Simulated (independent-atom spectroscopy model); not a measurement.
## X-ray reflectivity of HfN / GaN

Model calculation of the specular X-ray reflectivity by Parratt recursion with Névot-Croce roughness and Henke factors; no beam divergence or background; θ is the grazing angle of incidence, not 2θ. Photon energy 10000 eV; layers from the top.

| layer | density (g/cm³) | thickness (nm) | roughness of its top (nm) |
| --- | --- | --- | --- |
| HfN | 12.44 | 4.07 | 0.82 |
| GaN | 6.15 | substrate | 0.26 |

(θ (°), log₁₀ R): (0.100, -0.04), (0.150, -0.06), (0.200, -0.10), (0.250, -0.16), (0.300, -0.55), (0.350, -0.78), (0.400, -0.99), (0.450, -1.18), (0.500, -1.39), (0.550, -1.60), (0.600, -1.83), (0.650, -2.07), (0.700, -2.35), (0.750, -2.65), (0.800, -3.02), (0.850, -3.47), (0.900, -4.13), (0.950, -5.76), (1.000, -4.80), (1.050, -4.25), (1.100, -4.03), (1.150, -3.93), (1.200, -3.91), (1.250, -3.93), (1.300, -3.99), (1.350, -4.08), (1.400, -4.19), (1.450, -4.31), (1.500, -4.46), (1.550, -4.61), (1.600, -4.75), (1.650, -4.89), (1.700, -4.99), (1.750, -5.07), (1.800, -5.13), (1.850, -5.17), (1.900, -5.21), (1.950, -5.24), (2.000, -5.28), (2.050, -5.33), (2.100, -5.38), (2.150, -5.44), (2.200, -5.50), (2.250, -5.57), (2.300, -5.63), (2.350, -5.69), (2.400, -5.76), (2.450, -5.82), (2.500, -5.88), (2.550, -5.94), (2.600, -5.99), (2.650, -6.05), (2.700, -6.11), (2.750, -6.16), (2.800, -6.22), (2.850, -6.28), (2.900, -6.33), (2.950, -6.39), (3.000, -6.45), (3.050, -6.50)

The reflectivity stays below one half from 0.3° on. Away from its ends the grid shows 1 minimum deeper than 0.02 in log₁₀ R, and log₁₀ R is -6.5 at 3.05°.
